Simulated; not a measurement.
In LDA in a plane-wave PAW code, Ge in the β-Sn type structure (I4_1/amd) relaxes to a = 5.070 Å, c = 2.784 Å.

Electronic character: metallic (no gap).

An equation-of-state fit gives a bulk modulus of 84.2 GPa. The relaxed-ion elastic constants in GPa are C11 = 135, C12 = 66.3, C13 = 54.4, C33 = 133, C44 = 48.8, C66 = 57.6. The elastic constants imply a Debye temperature near 329 K. The highest mode at Γ lies at 180 cm⁻¹.

This is a known high-pressure phase of the composition, computed here at zero pressure and temperature. Symmetry was held in the LDA relaxation; of distortions, only those at the zone centre were tested. As this level gives no gap, shear constants depend on the k-mesh and smearing (Fermi–Dirac, 0.1 eV here). As this level gives no gap, phonon frequencies hold no LO–TO term and depend on the k-mesh and smearing (Fermi–Dirac, 0.1 eV here). Scalar-relativistic: spin–orbit coupling is off unless named, which matters more the heavier the elements.

Potentials: the earlier of the program's two PAW sets. The files were generated under PBE; for other functionals the program regenerates the frozen cores, and for LDA and PBEsol the local potential too.
